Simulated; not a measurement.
**Stress against strain in ZrGa₃**

```
CELL_PARAMETERS angstrom
-1.98550 1.98550 4.36450
1.98550 -1.98550 4.36450
1.98550 1.98550 -4.36450
ATOMIC_POSITIONS crystal
Zr 0.00000 0.00000 0.00000
Ga 0.50000 0.50000 0.00000
Ga 0.75000 0.25000 0.50000
Ga 0.25000 0.75000 0.50000
```

Atom numbers follow the list: Zr1, Ga2, Ga3, Ga4.

The geometry is COD entry 1523054, unchecked; take it as a test cell. It is an old determination, and later ones may differ.

Spin polarisation is left out, and whether a magnetic state lies lower isn't shown here.

Computed with DFT, LDA, all-electron LAPW, scalar-relativistic.

The runs use a Γ-centred 12×12×12 k mesh, Fermi–Dirac smearing of 0.03 eV, basis error target 1 meV/atom, no spin polarisation.

The strain is applied along the Cartesian axes of the cell as listed (the other components stay zero). Fractional coordinates are held (clamped ions).

σ is the change of stress from the unstrained cell, whose pressure is -5.34 GPa (positive in compression); in σ tension is positive, so slopes are stress–strain coefficients at that pressure. In a metal the k mesh adds noise.

Only quantities that a quadratic follows smoothly over the whole series are listed; rougher ones are left out.

```
    εzz  σzz (GPa)  σxx (GPa)
-0.0200      -4.10      -1.11
 0.0000       0.00       0.00
 0.0100       1.91       0.46
 0.0200       3.69       0.86
```

**Question.** Fit the series and read off the stiffness at zero strain.

**Answer.** Least-squares fits y = p0 + p1 x + p2 x² to the rows give σzz (GPa): p1 = 195, p2 = -520; σxx (GPa): p1 = 49.2, p2 = -310. So C33 = 195 GPa and C13 = 49 GPa, for these axes.

**Question.** One run, at εzz = -0.0100, is withheld. Predict its row.

**Answer.** The fits give -1.99, -0.52; the run gave -2.01, -0.52.

Time and hardware: 5 timed runs behind this (inputs of 4 atoms) took 74 s to 3.1 min of wall time each (median 80 s), on one thread of Arm Neoverse V2 or Intel Xeon 6975P-C (Granite Rapids). Launch command: `dft run input.yaml --threads 1 --pin off --max-ram 4096MiB --backend cpu --events-out ev --progress --plain --runs-dir out`. The hosts were shared, and the program was a development build.
